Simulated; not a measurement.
**Pd in Pm-3m**

Space group Pm-3m (No. 221); a = b = c = 2.6141 Å, α = β = γ = 90.00°

```tsv
atom	site	symmetry	x	y	z
Pd	1a	m-3m	0.0000	0.0000	0.0000
```

Decompose the zone-centre vibrations into irreducible representations and say which are IR or Raman active.

Point group m-3m, 1 atom in the primitive cell, 3 modes. Γ = T1u. Acoustic: T1u. IR active: none. Raman active: none. Silent: none. (Labels as in phonopy's character tables, standard setting.)

The structure was relaxed: PBE, not spin-polarised, no dispersion term. This is a model phase: the elements were set into a structure type, and it need not exist. Worked out with spglib and pymatgen to 0.01 Å.
